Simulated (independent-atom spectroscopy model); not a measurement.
**Ba₇Cl₂F₁₂: X-ray fluorescence**

Material: Ba₇Cl₂F₁₂, density 5.061 g/cm³ (from a DFT-relaxed cell). Simulated primary fluorescence of a thick homogeneous sample (Sherman equation, xraylib cascade cross sections); no secondary enhancement or detector response. Only a fixed set of main lines is modelled (Kα, Kβ; from Sc Lℓ, Lη, Lα, Lβ1-4,6,15, Lγ1-3; from Gd Mα and Mβ, which are rough), and Siegbahn partners within 80 eV are merged at their weighted mean. Lines under 1 keV or 0.3 % are left out.

Conditions: 15 keV photons, incidence 60°, take-off 40° from the surface.

| energy (keV) | assignment | relative intensity | depth (μm) |
| --- | --- | --- | --- |
| 2.622 | Cl Kα1,2 | 1.6 | 1.2 |
| 3.954 | Ba Lℓ | 2.9 | 2.9 |
| 4.331 | Ba Lη | 1.5 | 3.6 |
| 4.465 | Ba Lα1,2 | 100.0 | 3.9 |
| 4.827 | Ba Lβ1 | 69.0 | 4.6 |
| 4.897 | Ba Lβ3,4 | 37.5 | 4.8 |
| 4.994 | Ba Lβ6 | 1.1 | 5.0 |
| 5.157 | Ba Lβ2,15 | 21.8 | 5.3 |
| 5.531 | Ba Lγ1 | 6.5 | 2.7 |
| 5.804 | Ba Lγ2,3 | 4.1 | 2.3 |

The depth is the 1/e sampling depth of each line in this geometry.

Question: How do the shares of the listed intensity compare with the atomic fractions?

Answer: Ba: 99.4 % of the intensity, 33.3 % of the atoms; Cl: 0.6 % of the intensity, 9.5 % of the atoms. Excitation, fluorescence yield and absorption in the matrix differ from line to line. No peak is listed for F (not excited, outside the range or under the cut).
